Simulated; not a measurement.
**Question.** Free-standing sheets of Bi, polar puckered (GeS)-type layer and VSb2Te4, MnBi2Te4-type layer are relaxed with r²SCAN+D4 (plane waves, PAW). Aligned at the vacuum level, what band offsets and what type of junction result?

**Answer.** Bi: VBM -3.69, CBM -3.65 eV; VSb2Te4: VBM -4.23, CBM -3.91 eV. Valence offset 0.54 eV (Bi higher), conduction offset 0.25 eV (VSb2Te4 lower): type III (broken gap).

Natural alignment of Kohn–Sham levels: no interface dipole, strain or quasiparticle shift.

Spin orders computed, not proven ground states: VSb2Te4, MnBi2Te4-type layer ferromagnetic. All cells were relaxed under the symmetry of their starts (and spin orders); stability against distortions was not tested throughout. Spin–orbit coupling is left out wherever it is not named. Constructed layers (a layer type filled with these elements): Bi, polar puckered (GeS)-type layer; VSb2Te4, MnBi2Te4-type layer.

Potentials: the later of the program's two PAW sets.
